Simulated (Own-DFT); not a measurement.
# What a change of functional does to the pressure

Calculated results; nothing here was measured. The program, named Own-DFT, is a retired in-house plane-wave density functional code that no person has reviewed. Each row is one single-point run on a periodic cell that was not relaxed, without spin or spin-orbit coupling.

Known limits, some of them of some rows only: not probed for a lower state with spin; hafnium file: forces about 75 meV/angstrom off all-electron values; oxygen file: force components 24 meV/angstrom off all-electron in a glass; forces on such cells failed a check on a denser k mesh; forces on such cells moved up to 12 meV/angstrom on a denser k mesh; forces on such cells passed a denser k mesh, each cell not checked; stress not checked against mesh or cutoff.

Each cell was run twice at the same cutoff, k mesh and smearing, with PBE and with PBEsol, on PseudoDojo norm-conserving files made for PBE. Atoms were moved at random from their sites; u is the rms move along one axis. Files made for PBEsol would give a somewhat different change.

```
cell,atoms,volume (Å³/atom),u (Å),cutoff (hartree),P with PBE (GPa),P with PBEsol (GPa),change (GPa)
D0_22 TiAl3 (Al30Ti10),40,16.26,0.056,42,-1.39,-3.20,-1.81
D0_22 TiAl3 (Al30Ti10),40,15.63,0.093,42,4.28,2.38,-1.91
D0_22 TiAl3 (Al30Ti10),40,15.63,0.022,42,2.01,?,?
diamond-structure SiGe in clusters (Ge32Si32),64,21.31,0.058,42,3.65,1.35,-2.30
diamond-structure SiGe in clusters (Ge32Si32),64,21.31,0.065,42,3.81,1.52,-2.29
diamond-structure SiGe in clusters (Ge32Si32),64,21.31,0.060,42,3.51,1.22,-2.29
diamond-structure SiGeSn with randomly placed atoms (Ge52Si8Sn4),64,21.91,0.052,49,8.69,5.58,-3.10
diamond-structure SiGeSn with randomly placed atoms (Ge52Si8Sn4),64,22.93,0.030,49,4.28,1.44,-2.83
diamond-structure SiGeSn with randomly placed atoms (Ge52Si8Sn4),64,22.93,0.074,49,5.59,2.73,-2.86
monoclinic HfO2 (Hf32O64),96,11.52,0.047,72,5.43,-1.03,-6.46
monoclinic HfO2 (Hf32O64),96,11.52,0.110,72,13.30,6.80,-6.50
monoclinic HfO2 (Hf32O64),96,11.52,0.118,72,15.12,8.61,-6.51
```

## Worked reading

Mean change of pressure by composition, in GPa: HfO2, -6.49; Ge13Si2Sn, -2.93; GeSi, -2.30; Al3Ti, -1.86. At a fixed cell PBEsol gives the lower pressure, because it favours a smaller volume than PBE. Here the change varies more between materials than between cells of one material.

## Withheld value

Question: what PBEsol pressure should the Al30Ti10 cell with the blank give?

Adding the mean change of the cells with its composition, -1.86 GPa, to 2.01 gives 0.2 GPa. The calculation gave 0.11 GPa.
